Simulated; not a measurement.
The relaxed structure here is a generated cell of Al2O3: the first start was made by a random draw of sites in a space group, and the end was not matched to a known phase here, so it may be hypothetical. Known forms of Al2O3 include space group No. 167.

A relaxed structure of Al2O3. The numbers are results of r2SCAN (plane waves to 500 eV, PAW, scalar-relativistic), not measurements.

```cif
data_Al4O6
_chemical_formula_sum 'Al4 O6'
_space_group_name_H-M_alt 'P 1'
_space_group_IT_number 1
_cell_length_a 5.12660
_cell_length_b 5.12660
_cell_length_c 5.12660
_cell_angle_alpha 109.471
_cell_angle_beta 109.471
_cell_angle_gamma 109.471
loop_
_space_group_symop_operation_xyz
  'x, y, z'
loop_
_atom_site_label
_atom_site_type_symbol
_atom_site_fract_x
_atom_site_fract_y
_atom_site_fract_z
_atom_site_occupancy
Al1 Al 0.50000 0.50000 0.50000 1
Al2 Al 0.00000 0.00000 0.50000 1
Al3 Al 0.00000 0.50000 0.00000 1
Al4 Al 0.50000 0.00000 0.00000 1
O1 O 0.50000 0.25000 0.75000 1
O2 O 0.50000 0.75000 0.25000 1
O3 O 0.75000 0.50000 0.25000 1
O4 O 0.25000 0.50000 0.75000 1
O5 O 0.25000 0.75000 0.50000 1
O6 O 0.75000 0.25000 0.50000 1
```

Problem. Determine the symmetry and give the standard cell with its independent sites.

Solution. Space group Im-3m (No. 229); a = b = c = 5.920 Å, α = β = γ = 90.00°

```csv
atom,site,symmetry,x,y,z
Al,8c,.-3m,0.2500,0.2500,0.2500
O,12d,-4m.2,0.0000,0.2500,0.5000
```

Problem. Give the shortest distances between elements (the closest pairs, up to four, under 3.6 Å).

Solution. O–O 2.09 Å; Al–O 2.09 Å; Al–Al 2.96 Å.

```json
{
  "volume_per_atom": "10.37 Å³",
  "density": "3.26 g/cm³",
  "band_gap": "no gap (metallic)",
  "Density of states at the Fermi level": "about 0.20 states/eV/atom (0.05 eV Fermi–Dirac broadening, 11×11×11 k-mesh)"
}
```

No spin polarisation in the result.

The run could not lose the symmetry of its start, so the end can be a saddle point.

All atoms sit on sites fixed by symmetry, so only the cell could relax.
